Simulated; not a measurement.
An input:

Input:
```yaml
crystal:
  lattice:
    - [2.128178676, 1.2287045315, 7.0225862206]
    - [-2.128178676, 1.2287045315, 7.0225862206]
    - [0.0, -2.457409063, 7.0225862206]
  atoms:
    - { symbol: Mg, position: [0.990544247, 0.990544247, 0.990544247] }
    - { symbol: Mg, position: [0.5104889761, 0.5104889761, 0.5104889761] }
    - { symbol: Te, position: [0.1224550879, 0.1224550879, 0.1224550879] }
    - { symbol: S, position: [0.626484689, 0.626484689, 0.626484689] }
kpoints:
  mp_grid: { grid: [8, 8, 8] }
  band_path:
    path:
      - [[0.0, 0.0, 0.0], [0.5, 0.5, 0.5], [0.8129249078, 0.1870750922, 0.5]]  # Γ-T-H_2
      - [[0.5, -0.1870750922, 0.1870750922], [0.5, 0.0, 0.0], [0.0, 0.0, 0.0], [0.3435375461, -0.3435375461, 0.0]]  # H_0-L-Γ-S_0
      - [[0.6564624539, 0.0, 0.3435375461], [0.5, 0.0, 0.5], [0.0, 0.0, 0.0]]  # S_2-F-Γ
      - [VBM, CBM]
    npoints: 16
basis: { xc_grid: 2 }
hamiltonian:
  xc: pbesol
  pseudopotentials: { kind: paw }
scf:
  n_extra_bands: 8
  convergence: { dr2_threshold: 0.0000000001 }
  occupations: { method: fixed }
checkpoint: { write: static.run }
output:
  forces: true
  stress: true
  eigenvalues: true
  cutoff_correction: 700 eV
  dos:
    e_range: [-15.0, 12.0]
    de: 0.05
    nscf_kmesh: { grid: [12, 12, 12] }
    projected: { site_lists: { cell: [Mg, S, Te] } }
```

Q: How many symmetry operations and irreducible k-points will the run report?

A: 6 operations, 65 of 512 k-points.

Q: With a cutoff of 420 eV, how many plane waves at Γ?

A: 2135.

It took very roughly 100 core-seconds on shared server cores.

Space group R3m. The workflow started from a Materials Project entry (that database holds measured and hypothetical structures alike); the Crystallography Open Database copy checked does not list it. Whether it is the stable phase at ambient conditions was not checked. Symmetry was held in the PBEsol relaxation; whether a distortion lowers the energy is not shown. Spin–orbit coupling is left out wherever it is not named.

Potentials: the later of the program's two PAW sets.

The program is a plane-wave DFT code.
